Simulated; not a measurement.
A starting guess for Ti2SiB2:

```yaml
crystal:
  lattice:
    - [1.51820, -5.73980, 0.00000]
    - [1.51820, 5.73980, 0.00000]
    - [0.00000, 0.00000, 3.00740]
  atoms:
    - { symbol: Si, position: [0.00000, 0.00000, 0.00000] }
    - { symbol: Ti, position: [0.35307, 0.64693, 0.50000] }
    - { symbol: Ti, position: [0.64693, 0.35307, 0.50000] }
    - { symbol: B, position: [0.20579, 0.79421, 0.00000] }
    - { symbol: B, position: [0.79421, 0.20579, 0.00000] }
```

Problem. What pressure and largest force component does DFT-r²SCAN with PAW potentials find here?

Solution. 10.9 GPa and 1.64 eV/Å.

Problem. Cell and atoms are relaxed under the start's symmetry. What changes?

Solution. The volume grows by 2.7 % and the energy changes by -212 meV/atom; space group Cmmm. Structure at the end of this first relaxation, on a coarse k-mesh:
```yaml
crystal:
  lattice:
    - [1.50778, -5.23288, 0.00000]
    - [1.50778, 5.23288, 0.00000]
    - [0.00000, 0.00000, 3.41059]
  atoms:
    - { symbol: Si, position: [0.00000, 0.00000, 0.00000] }
    - { symbol: Ti, position: [0.36454, 0.63546, 0.50000] }
    - { symbol: Ti, position: [0.63546, 0.36454, 0.50000] }
    - { symbol: B, position: [0.20766, 0.79234, 0.00000] }
    - { symbol: B, position: [0.79234, 0.20766, 0.00000] }
```

The start of the workflow was typed in or built on a structure type; neither database checked (COD, Materials Project) lists it. Its standing as an ambient phase is unchecked. Symmetry was held in the r²SCAN relaxation; whether a distortion lowers the energy is not shown. No spin polarisation was allowed.

Potentials: the earlier of the program's two PAW sets. The files were generated under PBE; for other functionals the program regenerates the frozen cores, and for LDA and PBEsol the local potential too.
